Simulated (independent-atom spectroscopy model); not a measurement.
Photoelectron survey of LaAlSi

Material: LaAlSi, density 4.683 g/cm³ (from a DFT-relaxed cell). Simulated without chemical shifts from Dirac-Slater cross sections, dipole angular factors and TPP-2M paths; analyser transmission is flat. The TPP-2M gap parameter is set to 0, which shortens the paths if the solid is an insulator. Listed are full shells bound by more than 14 eV, with kinetic energy above 150 eV and area above 1 % of the strongest (a doublet is listed only if both partners pass the cuts on binding and kinetic energy, and then whole if its stronger partner passes 1 %); Auger lines and the 2s levels of N, O and F are left out, and shallow levels are bands in real solids.

Input settings:

```yaml
task: "xps"
elements: ["La", "Al", "Si"]
counts: [1, 1, 1]
density: 4.683   # g/cm^3
photon_energy: 1253.6   # eV
source_analyser_angle: 54.7   # deg
valence_electrons: 16
tpp_gap_parameter: 0.0   # eV
```

Conditions: photon energy 1253.6 eV, 54.7° between source and analyser.

```csv
binding energy (eV),assignment,relative intensity
16.8,La 5p3/2,3.2
19.3,La 5p1/2,1.6
34.3,La 5s,1.6
72.6,Al 2p,4.7
99.2,Si 2p3/2,4.6
99.8,Si 2p1/2,2.3
102.5,La 4d5/2,28.3
105.3,La 4d3/2,19.5
117.8,Al 2s,5.5
149.7,Si 2s,6.7
196.0,La 4p3/2,17.9
205.8,La 4p1/2,8.4
274.7,La 4s,6.8
836.0,La 3d5/2,100.0
853.0,La 3d3/2,66.8
```
